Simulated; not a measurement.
Input and command of a plane-wave DFT calculation:

```yaml
crystal:
  lattice:
    - [2.8047128058, 0.0, 0.0]
    - [0.0, 2.8047128058, 0.0]
    - [0.0, 0.0, 11.8993886656]
  atoms:
    - { symbol: Au, position: [0.0, 0.0, 0.0] }
    - { symbol: Au, position: [0.5, 0.5, 0.1666666667] }
    - { symbol: Ir, position: [0.0, 0.0, 0.3333333333] }
    - { symbol: Ir, position: [0.5, 0.5, 0.5] }
    - { symbol: Ir, position: [0.0, 0.0, 0.6666666667] }
    - { symbol: Ir, position: [0.5, 0.5, 0.8333333333] }
basis:
  ecutwfc: 420
kpoints:
  mp_grid: { grid: [12, 12, 4] }
hamiltonian:
  xc: pbe
scf:
  occupations: { method: gaussian, width: 0.1 }
output:
  forces: true
  stress: true
  eigenvalues: true
  populations: true
relax:
  adjacent_minimum: "off"
  f_tol: 0.01
  max_steps: 45
  cell: { stress_tol: 0.05 }
```

```bash
dft run input.yaml --threads 2 --pin off --max-ram 5120MiB --backend cpu --events-out ev --progress --plain --runs-dir out
```

Processor: Intel(R) Xeon(R) Processor @ 2.50GHz (Skylake/Cascade Lake), 2 threads, on a host shared with other jobs.

Problem. Estimate time, memory and problem size.

Solution. About 3.8 min on 2 threads of Intel(R) Xeon(R) Processor @ 2.50GHz (Skylake/Cascade Lake), on a shared host, peak memory 0.68 GiB. It solves 64 bands at 84 k points (the mesh reduced by the symmetry that the task leaves, which can be less than the crystal's) with about 1861 plane waves (on the last cell), in 48 SCF iterations over 7 ionic steps.
